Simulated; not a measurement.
Two runs on BiB

The cell was built from the rocksalt type and relaxed in the same program, and has space group Fm-3m; it needn't be a known or the stable phase.

First run: DFT, PBE, all-electron LAPW, scalar-relativistic.

Command: `dft run input.yaml --threads 1 --pin off --max-ram 2048MiB --backend cpu --events-out ev --progress --plain --runs-dir out` The run took 15 s on 1 thread of Arm Neoverse V1, with other jobs on the host, peak memory 0.34 GiB.

```yaml
crystal:
  lattice:
    - [0.0, 2.6380753196, 2.6380753196]
    - [2.6380753196, 0.0, 2.6380753196]
    - [2.6380753196, 2.6380753196, 0.0]
  atoms:
    - { symbol: B, position: [0.0, 0.0, 0.0] }
    - { symbol: Bi, position: [0.5, 0.5, 0.5] }
kpoints:
  mp_grid: { grid: [12, 12, 12] }
scf:
  occupations: { method: fermi_dirac, width: 0.05 }
hamiltonian:
  xc: pbe
  pseudopotentials:
    kind: all_electron
    lapw: { basis_error: 0.001 }
    nuclear_model: point
output:
  forces: true
  stress: true
  eigenvalues: true
```

Result: converged; pressure 0.09 GPa; no gap on the k mesh; 8 SCF iterations.

No spin–orbit coupling, which matters for the heavy atoms here.

The input is then changed:

```diff
@@ -8,5 +8,5 @@
     - { symbol: Bi, position: [0.5, 0.5, 0.5] }
 kpoints:
-  mp_grid: { grid: [12, 12, 12] }
+  mp_grid: { grid: [10, 10, 10] }
 scf:
   occupations: { method: fermi_dirac, width: 0.05 }
```

Predict the outcome of the changed run.

It converged; energy at zero smearing +5.2 meV/atom from the first run; pressure 0.17 GPa; no gap on the k mesh; 8 SCF iterations.
